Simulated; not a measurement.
A starting guess for CdGeAs2:

```
CELL_PARAMETERS angstrom
     -2.88560     2.88560     5.68664
      2.88560    -2.88560     5.68664
      2.88560     2.88560    -5.68664
ATOMIC_POSITIONS crystal
  Cd 0.75000 0.25000 0.50000
  Cd 0.00000 0.00000 0.00000
  Ge 0.25000 0.75000 0.50000
  Ge 0.50000 0.50000 0.00000
  As 0.13240 0.12500 0.50740
  As 0.61760 0.62500 0.49260
  As 0.37500 0.86760 0.99260
  As 0.87500 0.38240 0.00740
```

Q: What pressure and largest force component does r²SCAN in a plane-wave PAW code find here?

A: 4.9 GPa and 1.30 eV/Å.

Q: Cell and atoms are relaxed under the start's symmetry. What changes?

A: The volume grows by 6.6 % and the energy changes by -62 meV/atom; space group I-42d. Structure at the end of this first relaxation, on a coarse k-mesh:
```
CELL_PARAMETERS angstrom
     -2.98964     2.98964     5.64979
      2.98964    -2.98964     5.64979
      2.98964     2.98964    -5.64979
ATOMIC_POSITIONS crystal
  Cd 0.75000 0.25000 0.50000
  Cd 0.00000 0.00000 0.00000
  Ge 0.25000 0.75000 0.50000
  Ge 0.50000 0.50000 0.00000
  As 0.15370 0.12500 0.52870
  As 0.59630 0.62500 0.47130
  As 0.37500 0.84630 0.97130
  As 0.87500 0.40370 0.02870
```

Symmetry was held in the r²SCAN relaxation.

Potentials: the later of the program's two PAW sets.
